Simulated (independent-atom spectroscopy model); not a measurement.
Model calculation of the refractive index n = 1 − δ + i β from Henke atomic scattering factors, independent atoms; the tables cover 30 eV to 30 keV.

The intended calculation: BaHgGeSe₄, density 5.813 g/cm³, photon energy 6403.8 eV.

Problem. This was typed. What does the program do?

```yaml
formula: Ba4HgGeSe
density: 5.813   # g/cm3
photon_energy: 6403.8   # eV
```

Solution. It runs and returns δ = 2.264e-05, β = 4.299e-06. The atom counts were typed in reverse order, Ba₄HgGeSe for BaHgGeSe₄. The sound input gives δ = 2.379e-05 and β = 2.654e-06.
